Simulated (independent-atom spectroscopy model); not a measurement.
Simulated: specular X-ray reflectivity by Parratt recursion with Névot-Croce roughness and Henke factors; no beam divergence or background; θ is the grazing angle of incidence, not 2θ. Photon energy 8047.8 eV (λ = 1.5406 Å).

Q: A film of In lies on GaAs (density 5.32 g/cm³, roughness 0.77 nm). What thickness, density and surface roughness give this curve?

| θ (°) | log₁₀ R |
| --- | --- |
| 0.08 | -0.02 |
| 0.11 | -0.03 |
| 0.14 | -0.04 |
| 0.17 | -0.05 |
| 0.2 | -0.06 |
| 0.23 | -0.08 |
| 0.26 | -0.10 |
| 0.29 | -0.13 |
| 0.32 | -0.18 |
| 0.35 | -0.33 |
| 0.38 | -0.75 |
| 0.41 | -0.94 |
| 0.44 | -1.18 |
| 0.47 | -1.54 |
| 0.5 | -1.53 |
| 0.53 | -1.61 |
| 0.56 | -1.91 |
| 0.59 | -2.11 |
| 0.62 | -2.03 |
| 0.65 | -2.09 |
| 0.68 | -2.34 |
| 0.71 | -2.57 |
| 0.74 | -2.50 |
| 0.77 | -2.47 |
| 0.8 | -2.63 |
| 0.83 | -2.90 |
| 0.86 | -2.95 |
| 0.89 | -2.85 |
| 0.92 | -2.89 |
| 0.95 | -3.10 |
| 0.98 | -3.31 |
| 1.01 | -3.27 |
| 1.04 | -3.20 |
| 1.07 | -3.29 |
| 1.1 | -3.51 |
| 1.13 | -3.65 |
| 1.16 | -3.58 |
| 1.19 | -3.54 |
| 1.22 | -3.65 |
| 1.25 | -3.87 |

A: The curve was made with thickness 29.1 nm, density 6.96 g/cm³ and roughness 0.57 nm. In a fit the fringe spacing fixes the thickness, the fringe contrast, and the critical angle where the film's is the higher one, the density, and the decay at high angle the roughness. Three successive clear minima on this grid, from 0.86° to 1.13°, give λ/(2Δsin θ) ≈ 33 nm without a refraction correction.
